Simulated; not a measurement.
An input:

Input:
```yaml
crystal:
  lattice:
    - [5.4851, 0.0, 0.0]
    - [0.0, 6.47772, 0.0]
    - [0.0, 0.0, 5.22361]
  atoms:
    - { symbol: Zn, position: [0.083, 0.625, 0.0] }
    - { symbol: Zn, position: [0.917, 0.375, 0.5] }
    - { symbol: Zn, position: [0.583, 0.875, 0.0] }
    - { symbol: Zn, position: [0.417, 0.125, 0.5] }
    - { symbol: Ga, position: [0.078, 0.125, 0.0] }
    - { symbol: Ga, position: [0.922, 0.875, 0.5] }
    - { symbol: Ga, position: [0.578, 0.375, 0.0] }
    - { symbol: Ga, position: [0.422, 0.625, 0.5] }
    - { symbol: O, position: [0.068, 0.112, 0.365] }
    - { symbol: O, position: [0.932, 0.888, 0.865] }
    - { symbol: O, position: [0.568, 0.388, 0.365] }
    - { symbol: O, position: [0.432, 0.612, 0.865] }
    - { symbol: N, position: [0.095, 0.64, 0.395] }
    - { symbol: N, position: [0.905, 0.36, 0.895] }
    - { symbol: N, position: [0.595, 0.86, 0.395] }
    - { symbol: N, position: [0.405, 0.14, 0.895] }
kpoints:
  mp_grid: { grid: [5, 4, 5] }
hamiltonian:
  xc: r2scan
  pseudopotentials: { paw: { folder: ./paw }, kind: paw }
scf:
  occupations: { method: gaussian, width: 0.05 }
relax:
  f_tol: 0.02
  max_steps: 150
  cell: {}
output: { eigenvalues: true }
```

How many symmetry operations and irreducible k-points will the run report?

4 operations, 27 of 100 k-points.

With a cutoff of 500 eV, how many plane waves at Γ?

4709.

It took about 15 core-minutes (a rough figure) on shared server cores.

Space group Pna2_1. The start of the workflow was typed in or built on a structure type; neither database checked (COD, Materials Project) lists it. Whether it is the stable phase at ambient conditions was not checked. The cell was relaxed with r²SCAN under the symmetry of its start; its stability against distortions is not shown here.

Potentials: the earlier of the program's two PAW sets. The files were generated under PBE; for other functionals the program regenerates the frozen cores, and for LDA and PBEsol the local potential too.

The program is a plane-wave DFT code.
